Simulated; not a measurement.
Data:

SiS₂:
```
CELL_PARAMETERS angstrom
     -3.19500     5.56314     2.79598
      3.19500    -5.56314     2.79598
      3.19500     5.56314    -2.79598
ATOMIC_POSITIONS crystal
  S  0.89642 0.81913 0.71555
  S  0.39642 0.68087 0.07729
  S  0.60358 0.31913 0.92271
  S  0.10358 0.18087 0.28445
  Si 0.75000 0.75000 0.00000
  Si 0.25000 0.25000 0.00000
```

This is the PBE-relaxed structure.

Task: All from PBE in a plane-wave PAW code, unless another level is named. Estimate the electron effective mass.

Result: 0.72, 1.4, 1.6 mₑ (principal values).

Task: Give the smallest direct gap on the standard path.

Result: 3.42 eV.

Task: Next, the band gap?

Result: 3.09 eV (indirect).

Task: Predict the weight of the conduction-edge state by species (Voronoi cells).

Result: S 66 %, Si 34 %.

Space group Ibam. The cell was relaxed with PBE under the symmetry of its start. The volume lies over 15 % above that of the usual cell of this phase: another minimum, or an error of the functional. A crystal of weakly bound chains computed without a dispersion correction: the cell and the soft elastic constants depend strongly on that.

Potentials: the later of the program's two PAW sets.
